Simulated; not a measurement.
Given:

Li$_{2}$Se:
```yaml
crystal:
  lattice:
    - [0.00000, 3.00307, 3.00307]
    - [3.00307, 0.00000, 3.00307]
    - [3.00307, 3.00307, 0.00000]
  atoms:
    - { symbol: Li, position: [0.75000, 0.75000, 0.75000] }
    - { symbol: Li, position: [0.25000, 0.25000, 0.25000] }
    - { symbol: Se, position: [0.00000, 0.00000, 0.00000] }
```

This is the PBE-relaxed structure.

Question: All from PBE (plane waves, PAW), unless another level is named. Estimate the smallest direct gap on the standard path.

Answer: 3.38 eV.

Question: And the band gap?

Answer: 2.98 eV (indirect).

Question: Next, the valence-band maximum?

Answer: at Γ.

Space group Fm-3m (anti-fluorite). The cell was relaxed with PBE under the symmetry of its start. Scalar-relativistic: spin–orbit coupling is off unless named, which matters more the heavier the elements.

Potentials: the later of the program's two PAW sets.
